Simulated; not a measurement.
²⁰⁹Bi NMR of the central transition in Bi2Te2Pb2S3 with one atom moved

Cell: a COD entry (perhaps calculated rather than measured), relaxed with PBE at fixed cell and then changed (atom 12 (Pb) moved by 0.15 Å).

```cif
data_structure
_symmetry_space_group_name_H-M 'P 1'
_symmetry_Int_Tables_number 1
_cell_length_a 4.2605
_cell_length_b 4.2605
_cell_length_c 33.8180
_cell_angle_alpha 90.000
_cell_angle_beta 90.000
_cell_angle_gamma 120.000
_cell_volume 531.62
loop_
_atom_site_label
_atom_site_type_symbol
_atom_site_fract_x
_atom_site_fract_y
_atom_site_fract_z
_atom_site_occupancy
Bi1 Bi 0.33333 0.66667 0.20293 1
Bi2 Bi 0.66667 0.33333 0.79707 1
Bi3 Bi 0.33333 0.66667 0.39807 1
Bi4 Bi 0.66667 0.33333 0.60193 1
Te5 Te 0.33333 0.66667 0.74408 1
Te6 Te 0.66667 0.33333 0.25592 1
Te7 Te 0.00000 0.00000 0.34507 1
Te8 Te 0.00000 0.00000 0.65493 1
Pb9 Pb 0.33333 0.66667 0.89896 1
Pb10 Pb 0.66667 0.33333 0.10104 1
Pb11 Pb 0.00000 0.00000 0.00000 1
Pb12 Pb 0.03521 0.00000 0.50000 1
S13 S 0.00000 0.00000 0.84882 1
S14 S 0.00000 0.00000 0.15118 1
S15 S 0.33333 0.66667 0.05044 1
S16 S 0.66667 0.33333 0.94956 1
S17 S 0.33333 0.66667 0.55024 1
S18 S 0.66667 0.33333 0.44976 1
```

Atoms are numbered from 1 in the order listed; like atoms form one site, named after its first atom.

Level of theory: DFT, PBE, plane waves and PAW, scalar-relativistic, 420 eV cutoff, Γ-centred 8×8×1 k-points, Fermi–Dirac smearing 0.02 eV.

²⁰⁹Bi has I = 9/2 and Q = -516.0 mb (Pyykkö 2018); at 35.2 T its Larmor frequency is ν₀ = 245.1 MHz (from the bare nuclear moment; shielding lowers the observed one by a per cent or two). Only the quadrupole interaction is simulated: positions count from each site's isotropic chemical shift, and J coupling is left out, as are shift anisotropy and dipolar coupling, which fast spinning averages.

Question: What does the ²⁰⁹Bi spectrum (fast magic-angle spinning) show for each site?

Answer: 

```json
{"site": "Bi1", "first shell": "3 S at 3.02 Å, 3 Te at 3.04 Å", "C_Q (MHz)": "9.28", "η": "0.25", "P_Q (MHz)": "9.37", "δ_QIS (ppm)": "-2.03", "breadth (kHz)": "1.13"}
{"site": "Bi3", "first shell": "3 S at 3.02 Å, 3 Te at 3.04 Å", "C_Q (MHz)": "11.6", "η": "0.13", "P_Q (MHz)": "11.6", "δ_QIS (ppm)": "-3.11", "breadth (kHz)": "1.69"}
```

δ_QIS = −(ν_Q²/30ν₀²)[I(I+1) − 3/4](1 + η²/3) × 10⁶ ppm with ν_Q = 3|C_Q|/[2I(2I−1)]; it falls as 1/B₀² in ppm, and the breadth as 1/B₀ in kHz.

Spin–orbit coupling is left out, which by the program's warning shifts gradients at and beside heavy atoms such as Bi by some per cent, and by up to a factor of two. Newer work puts Q(²⁰⁹Bi) near −420 mb, which would lower these couplings by about a fifth. With a gap of 0.4 eV on this mesh, small gradients can still move by 0.1 × 10²¹ V/m² or more as the k-mesh gets denser.

The run behind this (18 atoms in its input) took 66 s (wall time) on 4 threads of Arm Neoverse V1. The command was `dft run input.yaml --threads 4 --pin off --max-ram 8192MiB --backend cpu --events-out ev --progress --plain --runs-dir out`. The host was shared, so the time is rough. The program was a development build.
